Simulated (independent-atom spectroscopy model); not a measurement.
**Ion backscattering of CdNi₂O₄**

Material: CdNi₂O₄, density 6.378 g/cm³ (from a DFT-relaxed cell). Calculated for a thin film: kinematic factor at the mean atomic weight, Rutherford cross section in the laboratory frame with L'Ecuyer screening, area = atoms × cross section. Energy loss, isotope splitting and nuclear resonances are left out, resolution is ideal, and atoms about as light as the ion give no peak.

Conditions: 1.5 MeV ⁴He ions, scattering angle 165°.

```tsv
energy (keV)	assignment	relative intensity	kinematic factor	cross section (b/sr)
549	O	9.9	0.3659	0.134
1147	Ni	68.0	0.7645	1.84
1304	Cd	100.0	0.8693	5.42
```
